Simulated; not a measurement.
**Pt₃Pb under strain**

All numbers below come from an electronic-structure code, DFT PBEsol, scalar-relativistic, plane waves, PAW. Settings: 420 eV cutoff, 14×14×14 k-mesh, Gaussian smearing of 0.10 eV, no spin polarisation.

Reference structure (relaxed):

```yaml
crystal:
  lattice:
    - [4.06790, 0.00000, 0.00000]
    - [0.00000, 4.06790, 0.00000]
    - [0.00000, 0.00000, 4.06790]
  atoms:
    - { symbol: Pt, position: [0.00000, 0.50000, 0.50000] }
    - { symbol: Pt, position: [0.50000, 0.00000, 0.50000] }
    - { symbol: Pt, position: [0.50000, 0.50000, 0.00000] }
    - { symbol: Pb, position: [0.00000, 0.00000, 0.00000] }
```

Deformation: shear that moves c along a by the strain times its height over the a-b plane, the cell held and the atoms relaxed, all within the symmetry that the strain leaves. Energies are extrapolated to zero smearing.

Spin–orbit coupling is left out, which can shift energies with elements as heavy as these.

Task: Give the structure at +4.0 %.

Result:
```yaml
crystal:
  lattice:
    - [4.06790, 0.00000, 0.00000]
    - [0.00000, 4.06790, 0.00000]
    - [0.16272, 0.00000, 4.06790]
  atoms:
    - { symbol: Pt, position: [0.00000, 0.50000, 0.50000] }
    - { symbol: Pt, position: [0.50000, 0.00000, 0.50000] }
    - { symbol: Pt, position: [0.50000, 0.50000, 0.00000] }
    - { symbol: Pb, position: [0.00000, 0.00000, 0.00000] }
```

Run times: 6 of the runs behind this (PBEsol single point; inputs of 4 atoms) needed 15 s to 2.1 min of wall time each (median 90 s), on one thread of Arm Neoverse V1 or Arm Neoverse V2. Launch command: `dft run input.yaml --threads 1 --pin off --max-ram 2560MiB --backend cpu --events-out ev --progress --plain --runs-dir out`. The hosts were shared with other jobs. The program was a development build.
